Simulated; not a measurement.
Relaxed SiSe$_{2}$ (SiS2 type, space group Ibam):

```
CELL_PARAMETERS angstrom
     -3.30744     5.63456     2.96628
      3.30744    -5.63456     2.96628
      3.30744     5.63456    -2.96628
ATOMIC_POSITIONS crystal
  Se 0.39015 0.31084 0.70100
  Se 0.89015 0.18916 0.07931
  Se 0.10985 0.81084 0.92069
  Se 0.60985 0.68916 0.29900
  Si 0.25000 0.25000 0.00000
  Si 0.75000 0.75000 0.00000
```

In this cell atom 4 (Se, nearest neighbour Si at 2.302 Å; its periodic images, 5.9 Å or more away, move with it) is moved by s along Cartesian [110], unit vector (0.707, 0.707, 0.000); all other atoms and the cell stay fixed.

Calculation: PBE (plane waves to 420 eV, PAW, scalar-relativistic). k mesh 6×6×6 (Γ-centred), Fermi-Dirac smearing 0.05 eV. The energy includes the smearing's −TS. SiSe2 was relaxed with its symmetry unable to fall. SiSe2 is built of chains held together by dispersion forces, which PBE lacks, so the relaxed cell is larger than the measured one. The zero of ΔE is the undisplaced structure.

Successive frames, forces in eV/Å:

```
frame        ΔE (meV/cell)                F on Se1                 F on Se2                 F on Se3                 F on Se4               F on Si5                F on Si6
-----------  -------------  ----------------------  -----------------------  -----------------------  -----------------------  ---------------------  ----------------------
s = 0.000 Å              0  (-0.001, 0.000, 0.000)    (0.001, 0.000, 0.000)   (-0.001, 0.000, 0.000)    (0.001, 0.000, 0.000)  (0.000, 0.000, 0.000)   (0.000, 0.000, 0.000)
s = 0.092 Å             58   (0.097, 0.094, 0.000)  (-0.007, -0.028, 0.000)  (-0.028, -0.009, 0.000)  (-0.857, -0.853, 0.000)  (0.398, 0.398, 0.260)  (0.398, 0.398, -0.260)
s = 0.184 Å            214   (0.174, 0.167, 0.000)  (-0.012, -0.055, 0.000)  (-0.053, -0.016, 0.000)  (-1.510, -1.503, 0.000)  (0.700, 0.703, 0.409)  (0.700, 0.703, -0.409)
```

Task: What are the energy and the forces in the next frame, s = 0.276 Å?

Result: ΔE (meV/cell) = 442.

| atom | Fx | Fy | Fz |
|---|---|---|---|
| Se1 | 0.236 | 0.222 | 0.000 |
| Se2 | -0.013 | -0.079 | 0.000 |
| Se3 | -0.077 | -0.021 | 0.000 |
| Se4 | -1.985 | -1.978 | 0.000 |
| Si5 | 0.920 | 0.928 | 0.479 |
| Si6 | 0.920 | 0.928 | -0.479 |

(For displaced atoms, the force is minus the slope of the energy, and its curvature is a force constant, which sets phonon frequencies.)
